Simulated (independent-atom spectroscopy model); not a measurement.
## Microprobe k-ratios of LaGa

Material: LaGa, density 6.197 g/cm³ (from a DFT-relaxed cell). Simulated microprobe data: single-scattering Monte Carlo (8000 tracks, Dirac elastic cross sections, Joy-Luo stopping), k-ratios against notional pure-element standards, absorption on the way out, no fluorescence or Coster-Kronig feeding. H to Be give no line.

Beam 15 keV at normal incidence, take-off angle 52.5°.

```
 line  mass share (%)  k-ratio  k / mass fraction  escaping fraction  mean depth (nm)
La Lα            66.6    0.634               0.95               0.95              240
Ga Lα            33.4    0.182               0.54               0.38              300
```

Run: 0.63 s of CPU time on 1 thread of Intel(R) Xeon(R) Processor @ 2.60GHz (shared host), peak memory 0.87 GiB. The time includes the standards where they had not yet been cached.
